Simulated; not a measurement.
TiS2 (CdI2 type), sliding energy of a bilayer

Interlayer sliding in a free bilayer taken from bulk TiS2 (CdI2 type): the upper half of the atoms below is shifted in the plane.

```yaml
crystal:
  lattice:
    - [3.36059, 0.00000, 0.00000]
    - [1.68029, 2.91036, 0.00000]
    - [0.00000, 0.00000, 23.37827]
  atoms:
    - { symbol: S, position: [0.66667, 0.66667, 0.31939] }
    - { symbol: Ti, position: [0.00000, 0.00000, 0.38086] }
    - { symbol: S, position: [0.33333, 0.33333, 0.44192] }
    - { symbol: S, position: [0.66667, 0.66667, 0.55808] }
    - { symbol: Ti, position: [0.00000, 0.00000, 0.61914] }
    - { symbol: S, position: [0.33333, 0.33333, 0.68061] }
```

In-plane vectors a = (3.361, 0.000) Å, b = (1.680, 2.910) Å, area 9.78 Å². The shift is s times the vector a (length 3.361 Å), so s = 1 restores the start. Atoms relax along the normal only. γ = [E(shift) − E(0)] / area.

Calculation: PBE-D3(BJ) (plane waves to 420 eV, PAW, scalar-relativistic). k mesh 16×16×1 (Γ-centred), Fermi-Dirac smearing 0.05 eV. E is the zero-smearing estimate. Forces were relaxed to 0.02 eV/Å only, which leaves the soft interlayer gap uncertain by some hundredths of an Å. At this level the bands of TiS2 touch or barely overlap. TiS2 is run without spin polarisation. TiS2 was relaxed with its symmetry unable to fall. γ is measured from zero shift.

| s | γ (meV/Å²) | gap between the layers (Å) |
|---|---|---|
| 0.000 | 0.0 | 2.72 |
| 0.083 | 0.8 | 2.75 |
| 0.167 | 2.8 | 2.82 |
| 0.250 | 4.9 | 2.93 |
| 0.333 | 6.5 | 3.03 |
| 0.417 | 7.5 | 3.11 |
| 0.500 | 7.8 | 3.11 |
| 0.583 | 7.5 | 3.11 |
| 0.667 | 6.5 | 3.03 |
| 0.750 | 4.9 | 2.93 |
| 0.833 | 2.8 | 2.82 |
| 0.917 | 0.8 | 2.75 |

Derived quantities:

- Highest computed γ on the line = 126 mJ/m²
- Position of the highest point = s = 0.500
- Local minima between the ends = no computed point is one
- Steepest slope dγ/d(shift) before the first maximum (spline) = 1.2 GPa
- Stacking at the highest point = no atom directly above another
- Stacking at the lowest point = s = 0.000, S above S, Ti above Ti
- Rise of the interlayer gap from the lowest to the highest point = 0.4 Å

The 12 points together took very roughly 50 core-minutes.

(The slope of γ gives the shear force per area between the displaced halves; near zero shift its curvature is an elastic stiffness.)
